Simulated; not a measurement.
How far is this LuHg from the hull?

The calculation used an electronic-structure code, DFT PBE, scalar-relativistic, plane waves, PAW. Settings: cutoff 420 eV, Γ-centred meshes spaced at most about 0.3 Å⁻¹, and about 0.25 Å⁻¹ or finer for metals (2π included), Gaussian smearing. No spin polarisation.

The zero of energy is the elements' standard structures at the same level; no fitted shifts are applied. The references include crystalline Hg.

These are static total energies at zero pressure. Spin–orbit coupling, which can matter for Hg, is left out.

The competitors are the elements and 1 reference phase of this chemical system (from databases or known types: LuHg), relaxed at the same level; other known phases may be missing.

The candidate was reached from: MgCd type (P-6m2).

```
Lu Hg
1.0
     3.63179    0.00000    0.00000
    -1.81590    3.14523    0.00000
     0.00000    0.00000    4.61363
Lu Hg
1 1
Direct
  0.00000 0.00000 0.50000
  0.66667 0.33333 0.00000
```

Question: Where does it stand against these competitors?

Answer: Not the lowest form: another structure of the same formula lies lower. Its formation energy is -0.264 eV/atom. The lowest competing phase at this composition is this:

| phase | space group | source | share of atoms | ΔE_f (eV/atom) |
| --- | --- | --- | --- | --- |
| LuHg | Pm-3m (No. 221) | Materials Project | 1.0000 | -0.450 |

The candidate lies 186 meV/atom above this phase. The candidate matches no cell in the subsets of the Crystallography Open Database and the Materials Project at hand. It is metastable at best. Whether it is a true minimum wasn't tested by phonons. It has the tungsten carbide type.
